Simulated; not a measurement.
Consider the following.

MnF2:
```
CELL_PARAMETERS angstrom
      3.43200    -3.43200     0.00000
      3.43200     3.43200     0.00000
      0.00000     0.00000     3.27309
ATOMIC_POSITIONS crystal
  Mn 0.00000 0.00000 0.00000
  Mn 0.50000 0.50000 0.50000
  F  0.69691 0.69691 0.00000
  F  0.80309 0.19691 0.50000
  F  0.30309 0.30309 0.00000
  F  0.19691 0.80309 0.50000
```
The run is spin-polarised.

This is the PBEsol-relaxed structure.

Question: All from the unnamed program at the PBEsol level (PAW), unless another level is named. Estimate the magnetic order.

Answer: antiferromagnetic.

Question: What about the electronic dielectric constant ε∞ (DFPT)?

Answer: 3.06 (xx = yy), 3.00 (zz).

Question: What about the static dielectric constant ε0 (ions relaxed, cell fixed)?

Answer: 9.43 (xx = yy), 9.15 (zz).

Space group P4_2/mnm (rutile). The PBEsol relaxation kept the symmetry of its start, as lowered by the spin order; of distortions, only those at the zone centre were tested. Spin order of the final state: antiferromagnetic, chosen from 5 collinear starts compared on coarse meshes (ties went to the first, and starts can fall back to one state), not a proven ground state. No Hubbard U is applied.

Potentials: the later of the program's two PAW sets.
